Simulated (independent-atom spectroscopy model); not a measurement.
Model calculation of the refractive index n = 1 − δ + i β from Henke atomic scattering factors, independent atoms; the tables cover 30 eV to 30 keV.

The intended calculation: V₂CdP₂O₁₀, density 4.23 g/cm³, photon energy 2984.3 eV.

Question: This was typed. What does the program do?

```yaml
formula: V2CdP2O10
density: 4.23   # g/cm3
photon_energy: 45000   # eV
```

Answer: It refuses the input: photon energy outside the tables. The typed 45000 eV is above 30 keV. The sound input gives δ = 8.892e-05 and β = 6.567e-06.
